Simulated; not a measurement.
## InP$_{3}$: Bi on the In sites

These are results of DFT r2SCAN, scalar-relativistic, plane waves, PAW, not measurements. Settings: 500 eV cutoff, 6×6×6 k-mesh, Gaussian smearing of 0.10 eV, no spin polarisation.

Starting point, cell and atoms relaxed:

```
In P
1.0
    -7.48444    0.00000    0.00000
    -3.74222    6.48171    0.00000
    -3.74222    2.16057   -6.72709
In P
4 12
Direct
  0.63550 0.63550 0.09349
  0.13550 0.13550 0.59349
  0.86450 0.86450 0.40651
  0.36450 0.36450 0.90651
  0.62241 0.62241 0.57932
  0.12241 0.12241 0.07932
  0.62241 0.17587 0.57932
  0.12241 0.67587 0.07932
  0.17587 0.62241 0.57932
  0.67587 0.12241 0.07932
  0.87759 0.87759 0.92068
  0.37759 0.37759 0.42068
  0.32413 0.87759 0.92068
  0.82413 0.37759 0.42068
  0.87759 0.32413 0.92068
  0.37759 0.82413 0.42068
```

Bi takes some of the 4 In sites (atoms counted from 1 in the order above); cell and atoms are relaxed within the symmetry of each ordered start. The mixing energy is per mixed site over the two end members in this structure and cell, which needn't be the stable phases, so a gain doesn't show that the mixture is stable. These are small ordered cells, not random alloys.

Spin–orbit coupling is left out, which can shift energies with elements as heavy as these.

**Question.** Give the relaxed cell with Bi on sites 1 4.

**Answer.**
```xyz
16
Lattice="-7.5316 0.0000 0.0000 -3.7658 6.5226 0.0000 -3.7658 2.1742 -7.2119" Properties=species:S:1:pos:R:3 pbc="T T T"
Bi   -7.5316    4.3484   -0.8026
In   -3.7658    2.1742   -4.3757
In  -11.2974    6.5226   -2.8362
Bi   -7.5316    4.3484   -6.4094
P    -9.2575    5.3448   -4.0909
P    -1.6599    0.9584   -0.5617
P    -7.5316    2.3555   -4.0909
P    -3.7658    4.6058   -0.5617
P    -5.8057    5.3448   -4.0909
P    -5.8717    0.9584   -0.5617
P   -13.4033    7.7384   -6.6502
P    -5.8057    3.3519   -3.1210
P    -9.1915    7.7384   -6.6502
P    -9.2575    3.3519   -3.1210
P   -11.2974    4.0909   -6.6502
P    -7.5316    6.3412   -3.1210
```
Mixing energy 8.5 meV/site, space group R-3m (166).

Cost: 6 runs of about 27 core-minutes in all, on AMD EPYC 9R45 (Zen 5) (shared hosts).